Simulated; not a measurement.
RuSi (CsCl type)

```
CELL_PARAMETERS angstrom
      5.78688     0.00000     0.00000
      2.89344     2.89344     0.00000
      0.00000     0.00000     2.89344
ATOMIC_POSITIONS crystal
  Si 0.00000 0.50000 0.50000
  Si 0.50000 0.50000 0.50000
  Ru 0.00000 0.00000 0.00000
  Ru 0.50000 0.00000 0.00000
```

A phonon eigenvector at M = (0.5, 0.5, 0.0) is frozen into this cell: atom i moves by Q times the vector below, so Q is the largest atomic displacement, in Å. The cell is held. (q is in reciprocal vectors of the primitive cell; the cell shown is doubled to hold the pattern.)

```json
[
 {"atom": "Ru3", "x": "0.000", "y": "0.000", "z": "-1.000"},
 {"atom": "Ru4", "x": "0.000", "y": "0.000", "z": "1.000"}
]
```

Atoms not listed stay in place.

Computed with LDA (plane waves to 420 eV, PAW, scalar-relativistic). k mesh 16×16×16 (Γ-centred), Fermi-Dirac smearing 0.05 eV. E stands for the smeared free energy. With partly filled bands, energies and forces of such displacements shift with the k mesh and the smearing. RuSi is run without spin polarisation. RuSi was relaxed with its symmetry unable to fall. This structure of RuSi comes from the Materials Project and wasn't matched to a measured cell, so whether it has been observed is unchecked; the measured ambient cells at hand have space group No. 198. The zero of ΔE is the undisplaced structure. The last digit holds for this mesh only.

| Q (Å) | ΔE (meV/cell) |
|---|---|
| -0.2800 | 648.5 |
| -0.2333 | 455.0 |
| -0.1867 | 284.1 |
| -0.1400 | withheld |
| -0.0933 | 65.7 |
| -0.0467 | 16.0 |
| 0.0000 | 0.0 |
| 0.0467 | 16.0 |
| 0.0933 | 65.7 |
| 0.1400 | withheld |
| 0.1867 | 284.1 |
| 0.2333 | 455.0 |
| 0.2800 | 648.5 |

### Question
Fit an even polynomial form (powers 2, 4, 6) to the given rows and predict ΔE at Q = -0.1400.

### Answer
Least squares on the 11 given rows: ΔE = (7211)·Q² + (38100)·Q⁴ + (-313200)·Q⁶, in meV/cell with Q in Å; root-mean-square residual 0.18 meV/cell. At -0.1400 the fit gives 153.6 meV/cell; the calculation gives 154.8 meV/cell, so the interpolation is off by -1.2 (-0.8 %). The quadratic term alone would give 141.3 meV/cell.

(A displaced cell: forces are minus the slopes of the energy, force constants its curvatures, and phonons follow from these.)
